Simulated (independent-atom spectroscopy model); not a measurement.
X-ray reflectivity of TiO₂ / Al₂O₃

Model calculation of the specular X-ray reflectivity by Parratt recursion with Névot-Croce roughness and Henke factors; no beam divergence or background; θ is the grazing angle of incidence, not 2θ. Photon energy 8047.8 eV; layers from the top.

```
layer  density (g/cm³)  thickness (nm)  roughness of its top (nm)
 TiO₂             4.17            18.8                       0.61
Al₂O₃             3.95       substrate                       0.81
```

```csv
θ (°),log₁₀ R
0.1,-0.02
0.15,-0.03
0.2,-0.04
0.25,-0.07
0.3,-0.51
0.35,-1.09
0.4,-1.55
0.45,-1.78
0.5,-2.01
0.55,-2.28
0.6,-2.49
0.65,-2.62
0.7,-2.77
0.75,-2.96
0.8,-3.13
0.85,-3.24
0.9,-3.34
0.95,-3.49
1,-3.65
1.05,-3.77
1.1,-3.85
1.15,-3.96
1.2,-4.11
1.25,-4.24
1.3,-4.33
1.35,-4.41
1.4,-4.53
1.45,-4.67
1.5,-4.78
1.55,-4.86
1.6,-4.96
1.65,-5.09
1.7,-5.21
1.75,-5.31
1.8,-5.40
1.85,-5.51
1.9,-5.63
1.95,-5.75
2,-5.84
2.05,-5.94
```

The reflectivity stays below one half from 0.3° on. Away from its ends the grid shows no minima deeper than 0.02 in log₁₀ R, and log₁₀ R is -5.9 at 2.05°.
